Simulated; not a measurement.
LiF (rock salt, space group No. 225) at seven volumes, HSE06 (plane waves, PAW), scaled uniformly. One row is withheld.

| V (Å³/atom) | P (GPa) | gap on the k-mesh (eV) |
|---|---|---|
| 7.339 | 8.48 | 12.49 |
| 7.581 | ? | ? |
| 7.822 | 2.40 | 11.82 |
| 8.064 | 0.01 | 11.52 |
| 8.306 | -2.03 | 11.24 |
| 8.548 | -3.78 | 10.98 |
| 8.790 | -5.29 | 10.73 |

Task: Fit the shown pressures and predict the withheld one.

Result: P = (3/2)B₀(x^(7/2) − x^(5/2))[1 + (3/4)(B′ − 4)(x − 1)] with x = (V₀/V)^(2/3). Least squares on the six rows gives V₀ = 8.065 Å³/atom, B₀ = 73.6 GPa, B′ = 4.22. At V = 7.581, x = 1.0421 and P = 5.19 GPa. The run itself gave 5.20 GPa.

Task: Do the same for the gap.

Result: A parabola in y = ln(V/V₀) gives E_g = 11.52 + (-9.7)y + (6)y² eV; at y = -0.0619 that is 12.14 eV. The run gave 12.14 eV.

Space group Fm-3m (rock salt). The cell was relaxed with HSE06 under the symmetry of its start.

Potentials: the later of the program's two PAW sets.
